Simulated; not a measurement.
Input:

Input:
```yaml
crystal:
  lattice:
    - [0.0, 2.1605022286, 2.1605022286]
    - [2.1605022286, 0.0, 2.1605022286]
    - [2.1605022286, 2.1605022286, 0.0]
  atoms:
    - { symbol: Be, position: [0.75, 0.75, 0.75] }
    - { symbol: Be, position: [0.25, 0.25, 0.25] }
    - { symbol: C, position: [0.0, 0.0, 0.0] }
kpoints:
  mp_grid: { grid: [9, 9, 9] }
hamiltonian:
  xc: r2scan
  pseudopotentials: { kind: paw }
scf:
  occupations: { method: fixed }
output:
  optics: { e_range: [0.0, 15.0], de: 0.05, sigma: 0.1, bands: { spectra_wanted_up_to: 12 eV } }
```

Output (shortened):

```
output.optics: the spectra are integrated over the Brillouin zone by k·p interpolation around the k-points, where levels, occupations, output.optics.sigma and …
Pseudopotential: Be, paw, valence charge 2
Pseudopotential: C, paw, valence charge 4
Functional definition: r2SCAN
Crystal: 3 atoms, lattice volume = 20.169 Å³
Basis set: ecut = 500 eV, 531 PW (Γ), exchange–correlation on 96×96×96 points (64 copies of the dense FFT grid, shifted against one another)
Bands: 8, of which v1, the nominal top of the filled ones, is band 4 counted from 1 (3 counted from 0)
Symmetry: 48 space group operations
Space group: Fm-3m (ITA 225), of the structure as read, at distance tolerance 2.7e-5 Å
k-points: 35 of 729
SCF iter   1: F=—  HF=-439.083368 eV  |F-HF|=—  |Δ(HF+E_count)|=         —  Δρ=7.46e-3  dr2=1.13e-2  dr2_τ=2.52e-1  ethr=1.77e-3  ⟨swp⟩=5.1  Hψ=1892  notcnv=0  defer=56
preconditioner: auto → none
SCF iter   2: F=—  HF=-439.207096 eV  |F-HF|=—  |Δ(HF+E_count)|=   1.24e-1  Δρ=4.62e-3  dr2=2.19e-3  dr2_τ=1.54e-4  ethr=1.42e-4  ⟨swp⟩=2.3  Hψ=783  notcnv=0  defer=66
SCF iter   3: F=—  HF=-439.208114 eV  |F-HF|=—  |Δ(HF+E_count)|=   1.02e-3  Δρ=1.13e-3  dr2=1.22e-4  dr2_τ=1.73e-5  ethr=2.73e-5  ⟨swp⟩=3.0  Hψ=474  notcnv=0  defer=68
SCF iter   4: F=—  HF=-439.208141 eV  |F-HF|=—  |Δ(HF+E_count)|=   2.68e-5  Δρ=6.53e-5  dr2=4.89e-7  dr2_τ=3.77e-8  ethr=1.53e-6  ⟨swp⟩=1.3  Hψ=289  notcnv=0  defer=68
SCF iter   5: F=—  HF=-439.208141 eV  |F-HF|=—  |Δ(HF+E_count)|=   3.95e-7  Δρ=2.29e-5  dr2=1.26e-7  dr2_τ=3.86e-9  ethr=6.11e-9  ⟨swp⟩=2.0  Hψ=416  notcnv=0
SCF iter   6: F=—  HF=-439.208141 eV  |F-HF|=—  |Δ(HF+E_count)|=   2.56e-8  Δρ=1.00e-5  dr2=2.27e-8  dr2_τ=4.45e-10  ethr=1.58e-9  ⟨swp⟩=2.0  Hψ=418  notcnv=0
SCF iter   7: F=—  HF=-439.208141 eV  |F-HF|=—  |Δ(HF+E_count)|=   1.03e-9  Δρ=4.68e-7  dr2=1.94e-11  dr2_τ=2.37e-12  ethr=2.84e-10  ⟨swp⟩=2.0  Hψ=409  notcnv=0
SCF iter   8: F=-439.208141 eV  HF=-439.208141 eV  |F-HF|=1.59e-12  |Δ(HF+E_count)|=  1.82e-11  Δρ=1.71e-7  dr2=5.24e-12  dr2_τ=1.30e-13  ethr=1.00e-12  ⟨swp⟩=4.1  Hψ=1088  notcnv=0
SCF 1 converged in 8 iterations: F = -439.208141 eV  dr2 = 5.24e-12
NSCF: frozen V_eff on 35 k-points
Optics k sum: 0 of 35 k-points
Optics k sum: 2 of 35 k-points
Optics k sum: 4 of 35 k-points
Optics k sum: 6 of 35 k-points
Optics k sum: 7 of 35 k-points
Optics k sum: 9 of 35 k-points
Optics k sum: 11 of 35 k-points
Optics k sum: 13 of 35 k-points
Optics k sum: 14 of 35 k-points
Optics k sum: 16 of 35 k-points
Optics k sum: 18 of 35 k-points
Optics k sum: 20 of 35 k-points
Optics k sum: 21 of 35 k-points
Optics k sum: 23 of 35 k-points
Optics k sum: 25 of 35 k-points
Optics k sum: 27 of 35 k-points
Optics k sum: 28 of 35 k-points
Optics k sum: 30 of 35 k-points
Optics k sum: 32 of 35 k-points
Optics k sum: 34 of 35 k-points
Optics k sum: 35 of 35 k-points
Optics k sum: 0 of 35 k-points
Optics k sum: 2 of 35 k-points
Optics k sum: 4 of 35 k-points
Optics k sum: 6 of 35 k-points
Optics k sum: 7 of 35 k-points
Optics k sum: 9 of 35 k-points
Optics k sum: 11 of 35 k-points
Optics k sum: 13 of 35 k-points
Optics k sum: 14 of 35 k-points
Optics k sum: 16 of 35 k-points
Optics k sum: 18 of 35 k-points
Optics k sum: 20 of 35 k-points
Optics k sum: 21 of 35 k-points
Optics k sum: 23 of 35 k-points
Optics k sum: 25 of 35 k-points
Optics k sum: 27 of 35 k-points
Optics k sum: 28 of 35 k-points
Optics k sum: 30 of 35 k-points
Optics k sum: 32 of 35 k-points
Optics k sum: 34 of 35 k-points
Optics k sum: 35 of 35 k-points
NSCF: frozen V_eff on 1 k-points
NSCF: frozen V_eff on 1 k-points
NSCF: frozen V_eff on 1 k-points
NSCF: frozen V_eff on 1 k-points
output.optics: what the bands over the 12 summed would add to eps1, eps2 and the energy-loss function is held between a lower and an upper bound (5 Lanczos …
SCF converged after 8 iterations
Free energy (F): -439.208141 eV
Harris-Foulkes:  -439.208141 eV  (|F-HF|=1.59e-12)
Internal energy: -439.208141 eV  (E = F + TS)
E sigma→0 (E₀):  -439.208141 eV
Fermi energy:    9.631019 eV
--- Per-component energies (eV) ---
  E_band       = 22.752326
  E_kinetic    = 135.713227
  E_local      = -86.855799  (includes V_loc(G=0)·N_el)
  E_nonlocal   = 34.467294
  E_hartree    = 28.056370
  E_xc         = -87.327641
  E_vxc        = -112.849024  (∫ρ·V_xc dr)
  E_paw        = -222.580471  (= ΣΔE_a)
  E_vpaw       = -9.273734  (= ΣTr[D̂ρ^β])
  E_aug_tail   = 0.000004  (compensation charges beyond the density's cutoff)
  E_vtau       = 5.437599  (kinetic-family band-sum trace: ∫τ·v_τ [+ j·A + Jᵃ·Aᵃ] dr)
  E_ewald      = -240.632297
  E_core_change = -0.048828  (= ΣΔE_core)
  E_smearing   =  0.000000  (= −TS)
  E_closure    =  0.000000  (closes the sum)
  Σ components = -439.208141   (vs F -439.208141, Δ=0.00e0)
  [band-id]    e_kinetic+e_local+e_nonlocal+2·e_hartree+e_vxc+e_vpaw+e_augmentation_tail+e_vtau = 22.752307   (vs E_band 22.752326, Δ=-1.88e-5)
--- Band table (eV; the first three rows and the last of 35) ---
  k-point 0: bands = ["-6.3397", "9.6310", "9.6310", "9.6310", "14.2791", "14.2791", "14.2791", "17.0833"]
  k-point 1: bands = ["-6.1320", "8.0105", "9.2599", "9.2599", "14.8333", "14.8333", "15.2603", "17.6053"]
  k-point 2: bands = ["-5.5211", "5.2644", "8.5836", "8.5836", "15.6341", "15.6341", "16.2244", "18.8672"]
  k-point 34: bands = ["-2.3822", "2.6315", "3.6850", "4.1284", "15.6445", "18.3689", "19.1058", "21.4686"]
```

Cost: very roughly 7 core-seconds on shared cores.

The r²SCAN relaxation kept the symmetry of its start; phonons on a q-mesh show no instability.

Potentials: the later of the program's two PAW sets.

The program is a plane-wave DFT code.
